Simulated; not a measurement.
CdIn2O4:
```
CELL_PARAMETERS angstrom
      0.00000     4.54630     4.54630
      4.54630     0.00000     4.54630
      4.54630     4.54630     0.00000
ATOMIC_POSITIONS crystal
  In 0.12500 0.12500 0.12500
  In 0.62500 0.12500 0.12500
  In 0.12500 0.12500 0.62500
  In 0.12500 0.62500 0.12500
  O  0.36246 0.36246 0.36246
  O  0.33739 0.88754 0.88754
  O  0.36246 0.36246 0.91261
  O  0.88754 0.33739 0.88754
  O  0.91261 0.36246 0.36246
  O  0.88754 0.88754 0.88754
  O  0.36246 0.91261 0.36246
  O  0.88754 0.88754 0.33739
  Cd 0.50000 0.50000 0.50000
  Cd 0.75000 0.75000 0.75000
```

Relaxed with LDA. Special points in fractions of this cell's reciprocal vectors: Γ (0.000, 0.000, 0.000); X (0.500, 0.000, 0.500); U (0.625, 0.250, 0.625); K (0.375, 0.375, 0.750); L (0.500, 0.500, 0.500); W (0.500, 0.250, 0.750).

Question: List the band energies nearest the valence-band maximum at these points for LDA (plane waves, PAW).

Answer: In eV from the valence-band maximum; about four levels below and three above (degenerate sets whole), none deeper than 8.9 eV; points with the same levels are listed once.

```json
[
 {"k": "Γ", "below": "-0.13 -0.13 -0.13 -0.05 -0.05", "above": "1.07 5.13 5.68 5.68 5.68"},
 {"k": "X", "below": "-0.23 -0.23 -0.10 -0.10", "above": "4.59 4.59 6.13 6.13"},
 {"k": "U", "below": "-0.55 -0.41 -0.22 -0.02", "above": "4.79 4.81 4.93"},
 {"k": "L", "below": "-0.33 -0.33 0.00 0.00", "above": "3.80 3.94 6.03"},
 {"k": "W", "below": "-0.62 -0.62 -0.14 -0.14", "above": "4.99 4.99 5.20 5.20"}
]
```

Space group Fd-3m (spinel). Symmetry was held in the LDA relaxation. Spin–orbit coupling is left out wherever it is not named.

Potentials: the later of the program's two PAW sets.
